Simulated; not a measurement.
A generated cell, not matched to a known phase here, of Be3Sb2Te: Imm2 (No. 44), oI12; a = 3.3077 Å, b = 12.4313 Å, c = 6.3174 Å, α = 90.00°, β = 90.00°, γ = 90.00°; Te 2b (0.000, 0.500, 0.228); Sb 4d (0.000, 0.166, 0.224); Be 2a (0.000, 0.000, 0.024); Be 4d (0.000, 0.332, 0.025). The numbers are results of r2SCAN (plane waves to 500 eV, PAW, scalar-relativistic), not measurements. Element references, the lowest calculated here: Sb (R-3m), Be (P6₃/mmc), Te (P3₁21).

Predict the formation energy of this Imm2 form of Be3Sb2Te from the elements from r2SCAN.

0.04 eV/atom.

A lower structure of this composition may exist.

Static energies, no anion corrections, no zero-point energy. Values are rounded to 0.01 eV/atom. Not shown to be the ambient phase of their composition (a lower form may be missing, and a cell relaxed within its start's symmetry can be a saddle point): Be3Sb2Te (Imm2). Spin-orbit coupling is missing from these energies, which matters for elements this heavy. The compounds carry no spin polarisation.
